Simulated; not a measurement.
Input:

Input:
```yaml
crystal:
  lattice:
    - [3.0794229407, 0.0, 0.0]
    - [-1.5397114704, 2.6668584957, 0.0]
    - [0.0, 0.0, 36.0]
  periodic: [true, true, false]
  atoms:
    - { symbol: O, position: [0.0, 0.0, 0.431492265] }
    - { symbol: Ti, position: [0.3333333333, 0.6666666667, 0.456626759] }
    - { symbol: N, position: [0.6666666667, 0.3333333333, 0.491176769] }
    - { symbol: Ti, position: [0.0, 0.0, 0.5247567444] }
    - { symbol: S, position: [0.3333333333, 0.6666666667, 0.568507735] }
kpoints:
  mp_grid: { grid: [24, 24, 1] }
hamiltonian:
  xc: pbe
  pseudopotentials: { kind: paw }
scf:
  occupations: { method: fermi_dirac, width: 0.1 }
phonons:
  method: dfpt
  response_accuracy: low
  eigenvectors: true
  rigid_motions: translations
```

Output (shortened):

```
Pseudopotential: O, paw, valence charge 6
Pseudopotential: Ti, paw, valence charge 12
Pseudopotential: N, paw, valence charge 5
Pseudopotential: S, paw, valence charge 6
Functional definition: PBE
Crystal: 5 atoms, lattice volume = 295.646 Å³
Basis set: ecut = 420 eV, 5749 PW (Γ), exchange–correlation on 48×48×486 points (8 copies of the dense FFT grid, shifted against one another)
Bands: 26, of which v1, the nominal top of the filled ones, is band 21 counted from 1 (20 counted from 0)
Symmetry: 6 space group operations
k-points: 157 of 576 (irreducible under 2 space group operations, time reversal used)
SCF iter   1: F=—  HF=-6859.810099 eV  |F-HF|=—  |Δ(HF+E_count)|=         —  Δρ=4.53e-3  dr2=3.66e-1  ethr=1.77e-3  ⟨swp⟩=10.2  Hψ=28092  notcnv=0
preconditioner: auto → LDOS
SCF iter   2: F=—  HF=-6859.789347 eV  |F-HF|=—  |Δ(HF+E_count)|=   2.08e-2  Δρ=2.59e-3  dr2=2.57e-2  ethr=8.93e-4  ⟨swp⟩=2.9  Hψ=6535  notcnv=0
SCF iter   3: F=—  HF=-6859.788219 eV  |F-HF|=—  |Δ(HF+E_count)|=   1.13e-3  Δρ=1.13e-3  dr2=5.13e-3  ethr=6.28e-5  ⟨swp⟩=3.0  Hψ=8408  notcnv=0
SCF iter   4: F=—  HF=-6859.787665 eV  |F-HF|=—  |Δ(HF+E_count)|=   5.54e-4  Δρ=2.49e-4  dr2=2.18e-4  ethr=1.25e-5  ⟨swp⟩=2.7  Hψ=6967  notcnv=0
SCF iter   5: F=—  HF=-6859.787688 eV  |F-HF|=—  |Δ(HF+E_count)|=   2.24e-5  Δρ=5.83e-5  dr2=1.09e-5  ethr=5.31e-7  ⟨swp⟩=3.1  Hψ=8539  notcnv=0
SCF iter   6: F=—  HF=-6859.787689 eV  |F-HF|=—  |Δ(HF+E_count)|=   1.03e-6  Δρ=1.50e-5  dr2=9.34e-7  ethr=2.66e-8  ⟨swp⟩=3.8  Hψ=9494  notcnv=0
SCF iter   7: F=—  HF=-6859.787835 eV  |F-HF|=—  |Δ(HF+E_count)|=   1.46e-4  Δρ=4.12e-6  dr2=1.11e-7  ethr=2.28e-9  ⟨swp⟩=3.4  Hψ=8678  notcnv=0
SCF iter   8: F=—  HF=-6859.787835 eV  |F-HF|=—  |Δ(HF+E_count)|=   1.30e-7  Δρ=1.13e-6  dr2=4.12e-9  ethr=2.71e-10  ⟨swp⟩=2.9  Hψ=7829  notcnv=0
SCF iter  10: F=-6859.787835 eV  HF=-6859.787835 eV  |F-HF|=1.89e-10  |Δ(HF+E_count)|=   2.66e-9  Δρ=6.38e-8  dr2=8.37e-12  ethr=1.00e-12  ⟨swp⟩=11.4  Hψ=35653  notcnv=0
SCF 1 converged in 10 iterations: F = -6859.787835 eV  dr2 = 8.37e-12
DFPT response loops at Γ: preconditioner auto → none (partly filled bands, converged f_vac=0.771); β = 0.50; Broyden in place of MSR1
SCF converged after 10 iterations
Free energy (F): -6859.787835 eV
Harris-Foulkes:  -6859.787835 eV  (|F-HF|=1.89e-10)
Internal energy: -6859.720130 eV  (E = F + TS)
E sigma→0 (E₀):  -6859.753983 eV
Entropy (-TS):   -0.067705 eV (-13.541 meV/atom)
Fermi energy:    -5.624826 eV
--- Per-component energies (eV) ---
  E_band       = -1036.609506
  E_kinetic    = 959.478551
  E_local      = -132677.145325  (includes V_loc(G=0)·N_el)
  E_nonlocal   = 132.663980
  E_hartree    = 65725.679556
  E_xc         = -428.978377
  E_vxc        = -506.015930  (∫ρ·V_xc dr)
  E_paw        = -2977.890303  (= ΣΔE_a)
  E_vpaw       = -396.952479  (= ΣTr[D̂ρ^β])
  E_aug_tail   = 0.002774  (compensation charges beyond the density's cutoff)
  E_ewald      = 62406.469013
  E_smearing   = -0.067705  (= −TS)
  E_closure    =  0.000000  (closes the sum)
  Σ components = -6859.787835   (vs F -6859.787835, Δ=0.00e0)
  [band-id]    e_kinetic+e_local+e_nonlocal+2·e_hartree+e_vxc+e_vpaw+e_augmentation_tail = -1036.609317   (vs E_band -1036.609506, Δ=1.90e-4)
--- Band table (eV; the first three rows and the last of 157) ---
  k-point 0: bands = ["-63.8736", "-62.8500", "-40.1649", "-39.9470", "-39.9470", "-39.1362", "-38.9816", "-38.9816", "-24.6799", "-21.1557", "-19.1866", "-12.0963", "-11.0595", "-11.0595", "-9.9649", "-8.8831", "-8.8831", "-7.9179", "-5.7427", "-5.7427", …
  k-point 1: bands = ["-63.8728", "-62.8492", "-40.1633", "-39.9544", "-39.9484", "-39.1350", "-38.9879", "-38.9830", "-24.6688", "-21.1446", "-19.1704", "-12.0764", "-11.0819", "-11.0456", "-9.9253", "-8.9906", "-8.8969", "-7.8760", "-5.9998", "-5.9121", …
  k-point 2: bands = ["-63.8703", "-62.8470", "-40.1586", "-39.9762", "-39.9527", "-39.1314", "-39.0062", "-38.9870", "-24.6368", "-21.1121", "-19.1212", "-12.0196", "-11.1336", "-11.0051", "-9.8373", "-9.2241", "-8.9384", "-7.8419", "-6.3881", "-6.1310", …
  k-point 156: bands = ["-63.8248", "-62.8044", "-40.2892", "-40.1153", "-40.0659", "-39.2682", "-39.1313", "-39.0674", "-24.1707", "-20.4595", "-17.6222", "-11.7894", "-11.3374", "-10.7157", "-10.6841", "-10.1159", "-9.5174", "-9.2080", "-8.7276", "-8.1181", …
--- Phonons (Γ-DFPT): 10 representative perturbations + reference, on 157 of 576 k-points (Σ response iterations 47) ---
  ASR residual: 3.031e-3 → 0.000e0 eV/Å²; symmetrization residual: 4.497e-4 eV/Å²
  ASR residual per site (eV/Å²): 1.28e-4 3.03e-3 1.94e-4 1.07e-3 1.73e-5
  Γ frequencies (cm⁻¹): 0.00 0.00 0.00 73.26 73.26 229.70 229.70 251.77 285.37 285.37 431.73 452.20 452.20 550.32 571.06
  non-analytic LO–TO correction: not included (Born effective charges unavailable; polar crystals: no LO–TO splitting at Γ)
```

Cost: very roughly 22 core-minutes on shared cores.

Space group P3m1 (Janus MXene-type). The layer was typed in or built on a layer type; whether it exists free-standing was not checked. The cell was relaxed with PBE under the symmetry of its start; whether a distortion lowers the energy is not shown. No spin polarisation was allowed. Without spin polarisation and U, an open-shell compound can come out a false metal. As this level gives no gap, phonon frequencies hold no LO–TO term and depend on the k-mesh and smearing (Fermi–Dirac, 0.1 eV here).

Potentials: the later of the program's two PAW sets.

The program is a plane-wave DFT code.
